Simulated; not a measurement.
KBrF4: reading a single point

```yaml
crystal:
  lattice:
    - [0.00536, 6.16614, 0.00523]
    - [6.15409, 0.00536, 0.00470]
    - [3.07547, 3.08102, -5.57709]
  atoms:
    - { symbol: Br, position: [0.52510, 0.98580, 0.00558] }
    - { symbol: Br, position: [0.99975, 0.51168, 0.99604] }
    - { symbol: K, position: [0.79522, 0.76490, 0.49004] }
    - { symbol: K, position: [0.24143, 0.26177, 0.51232] }
    - { symbol: F, position: [0.52965, 0.00739, 0.23152] }
    - { symbol: F, position: [0.02387, 0.20153, 0.27123] }
    - { symbol: F, position: [0.23538, 0.72138, 0.26525] }
    - { symbol: F, position: [0.71144, 0.55885, 0.26774] }
    - { symbol: F, position: [0.94802, 0.76984, 0.77524] }
    - { symbol: F, position: [0.45214, 0.95765, 0.78975] }
    - { symbol: F, position: [0.28937, 0.45580, 0.72621] }
    - { symbol: F, position: [0.75143, 0.25031, 0.75124] }
```

Method: PBEsol, no spin polarisation; PAW, plane waves to 420 eV, 4×4×3 (shifted by 0, 0, 0.5 steps) mesh, fermi-dirac occupations (width 0.0168 eV), atoms fixed.

Forces: The largest is on F5: 6.45 eV/Å, components (3.16, 3.73, -4.20). It makes 170° with the line to a nearest neighbour, Br1 at 1.67 Å, pointing away from it.
Electronic structure: The gap on the k mesh is 0.40 eV; the mesh may miss the band edges, so the true gap of this level can be smaller.
Band edges: Within 0.7 eV of the edges, the states project mainly on Br p (54 %) and F p (42 %) below the gap and on Br p (52 %) and F p (45 %) above it.
Stress: The pressure is 4.0 GPa (compression positive), so with the atoms held at these fractions the cell would first expand; the forces are large, so a full relaxation may end otherwise. The principal stresses -3.8, 4.5, 11.2 GPa differ, so its shape would change too.

Origin: a known structure type with other elements, at an estimated volume, so it need not be a known compound. 

The run behind this (12 atoms in its input) took 43 s (wall time) on one thread (processor not recorded). The program was a development build.
